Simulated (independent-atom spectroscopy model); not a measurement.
Simulated: specular X-ray reflectivity by Parratt recursion with Névot-Croce roughness and Henke factors; no beam divergence or background; θ is the grazing angle of incidence, not 2θ. Photon energy 8047.8 eV (λ = 1.5406 Å).

**Question.** A film of GaN lies on SiO₂ (density 2.2 g/cm³, roughness 0.95 nm). What thickness, density and surface roughness give this curve?

```csv
θ (°),log₁₀ R
0.1,-0.01
0.15,-0.01
0.2,-0.02
0.25,-0.04
0.3,-0.12
0.35,-0.38
0.4,-1.14
0.45,-2.17
0.5,-1.65
0.55,-1.68
0.6,-2.04
0.65,-2.75
0.7,-3.03
0.75,-2.67
0.8,-2.63
0.85,-2.84
0.9,-3.30
0.95,-3.80
1,-3.61
1.05,-3.45
1.1,-3.51
1.15,-3.78
1.2,-4.20
1.25,-4.43
1.3,-4.28
1.35,-4.22
1.4,-4.34
1.45,-4.60
1.5,-4.93
1.55,-5.05
1.6,-4.99
1.65,-5.00
1.7,-5.14
1.75,-5.38
1.8,-5.62
1.85,-5.72
1.9,-5.73
1.95,-5.79
2,-5.94
2.05,-6.15
2.1,-6.34
2.15,-6.44
2.2,-6.50
2.25,-6.60
2.3,-6.75
2.35,-6.94
2.4,-7.10
2.45,-7.22
2.5,-7.32
2.55,-7.45
```

**Answer.** The curve was made with thickness 14.8 nm, density 5.71 g/cm³ and roughness 0.69 nm. In a fit the fringe spacing fixes the thickness, the fringe contrast, and the critical angle where the film's is the higher one, the density, and the decay at high angle the roughness. Three successive clear minima on this grid, from 0.95° to 1.55°, give λ/(2Δsin θ) ≈ 15 nm without a refraction correction.
